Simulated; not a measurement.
HfS$_{2}$:
```cif
data_HfS2
_chemical_formula_sum 'Hf1 S2'
_space_group_name_H-M_alt 'P-3m1'
_space_group_IT_number 164
_space_group_name_Hall '-P 3 2"'
_cell_length_a 3.64782
_cell_length_b 3.64782
_cell_length_c 6.12954
_cell_angle_alpha 90.000
_cell_angle_beta 90.000
_cell_angle_gamma 120.000
loop_
_atom_site_label
_atom_site_type_symbol
_atom_site_symmetry_multiplicity
_atom_site_Wyckoff_symbol
_atom_site_fract_x
_atom_site_fract_y
_atom_site_fract_z
_atom_site_occupancy
Hf1 Hf 1 a 0.00000 0.00000 0.00000 1
S1 S 2 d 0.33333 0.66667 0.23372 1
```

Relaxed with r²SCAN.

**Question.** Which orbitals make up the states near the band edges in DFT-r²SCAN with PAW potentials?

**Answer.** Top 1 eV of the valence band: S 3p 92 %, Hf 5d 5 %. Bottom 1 eV of the conduction band: Hf 5d 75 %, S 3p 17 %. Projections are on Löwdin-orthogonalised atomic valence shells; empty p or d shells of many metals are not among them.

**Question.** Tabulate the density of states.

**Answer.** States/eV per cell of 3 atoms, in 0.25 eV bins, energy from the valence-band maximum.

| E (eV) | total | S 3p | Hf 5d | S 3s |
|---|---|---|---|---|
| -7.85 | 0.00 | 0.00 | 0.00 | 0.00 |
| -7.60 | 0.00 | 0.00 | 0.00 | 0.00 |
| -7.35 | 0.00 | 0.00 | 0.00 | 0.00 |
| -7.10 | 0.00 | 0.00 | 0.00 | 0.00 |
| -6.85 | 0.00 | 0.00 | 0.00 | 0.00 |
| -6.60 | 0.00 | 0.00 | 0.00 | 0.00 |
| -6.35 | 0.00 | 0.00 | 0.00 | 0.00 |
| -6.10 | 0.00 | 0.00 | 0.00 | 0.00 |
| -5.85 | 0.00 | 0.00 | 0.00 | 0.00 |
| -5.60 | 0.00 | 0.00 | 0.00 | 0.00 |
| -5.35 | 0.00 | 0.00 | 0.00 | 0.00 |
| -5.10 | 0.00 | 0.00 | 0.00 | 0.00 |
| -4.85 | 0.35 | 0.21 | 0.08 | 0.00 |
| -4.60 | 1.08 | 0.66 | 0.24 | 0.02 |
| -4.35 | 1.45 | 0.92 | 0.30 | 0.04 |
| -4.10 | 2.22 | 1.45 | 0.42 | 0.08 |
| -3.85 | 2.01 | 1.33 | 0.44 | 0.11 |
| -3.60 | 2.87 | 2.07 | 0.60 | 0.08 |
| -3.35 | 4.41 | 3.27 | 0.81 | 0.13 |
| -3.10 | 1.91 | 1.37 | 0.43 | 0.03 |
| -2.85 | 2.30 | 1.55 | 0.66 | 0.02 |
| -2.60 | 5.52 | 3.62 | 1.74 | 0.06 |
| -2.35 | 4.07 | 2.98 | 0.89 | 0.09 |
| -2.10 | 3.43 | 2.61 | 0.62 | 0.11 |
| -1.85 | 2.16 | 1.67 | 0.35 | 0.08 |
| -1.60 | 2.23 | 1.90 | 0.22 | 0.04 |
| -1.35 | 3.32 | 2.91 | 0.27 | 0.05 |
| -1.10 | 2.96 | 2.62 | 0.23 | 0.04 |
| -0.85 | 2.06 | 1.86 | 0.14 | 0.02 |
| -0.60 | 1.92 | 1.77 | 0.10 | 0.01 |
| -0.35 | 1.14 | 1.06 | 0.04 | 0.01 |
| -0.10 | 0.59 | 0.57 | 0.01 | 0.00 |
| 0.15 | 0.00 | 0.00 | 0.00 | 0.00 |
| 0.40 | 0.00 | 0.00 | 0.00 | 0.00 |
| 0.65 | 0.00 | 0.00 | 0.00 | 0.00 |
| 0.90 | 0.00 | 0.00 | 0.00 | 0.00 |
| 1.15 | 0.00 | 0.00 | 0.00 | 0.00 |
| 1.40 | 0.00 | 0.00 | 0.00 | 0.00 |
| 1.65 | 0.46 | 0.09 | 0.33 | 0.01 |
| 1.90 | 1.27 | 0.25 | 0.91 | 0.03 |
| 2.15 | 1.43 | 0.26 | 1.04 | 0.02 |
| 2.40 | 2.43 | 0.37 | 1.90 | 0.03 |
| 2.65 | 1.85 | 0.29 | 1.46 | 0.01 |
| 2.90 | 1.44 | 0.20 | 1.17 | 0.00 |
| 3.15 | 1.03 | 0.20 | 0.78 | 0.00 |
| 3.40 | 1.33 | 0.30 | 0.95 | 0.01 |
| 3.65 | 1.76 | 0.39 | 1.27 | 0.01 |
| 3.90 | 2.21 | 0.44 | 1.65 | 0.01 |
| 4.15 | 2.61 | 0.39 | 2.09 | 0.01 |
| 4.40 | 5.61 | 0.47 | 4.69 | 0.02 |
| 4.65 | 0.56 | 0.05 | 0.47 | 0.00 |
| 4.90 | 0.00 | 0.00 | 0.00 | 0.00 |
| 5.15 | 0.00 | 0.00 | 0.00 | 0.00 |
| 5.40 | 1.58 | 0.40 | 0.85 | 0.11 |
| 5.65 | 2.35 | 0.64 | 1.23 | 0.11 |
| 5.90 | 3.97 | 1.19 | 2.04 | 0.14 |
| 6.15 | 2.22 | 0.66 | 1.13 | 0.08 |
| 6.40 | 1.36 | 0.33 | 0.62 | 0.09 |

Symmetry was held in the r²SCAN relaxation. No spin polarisation was allowed. A crystal of weakly bound layers computed without a dispersion correction: the cell and the soft elastic constants depend strongly on that. Spin–orbit coupling is left out wherever it is not named.

Potentials: the later of the program's two PAW sets.
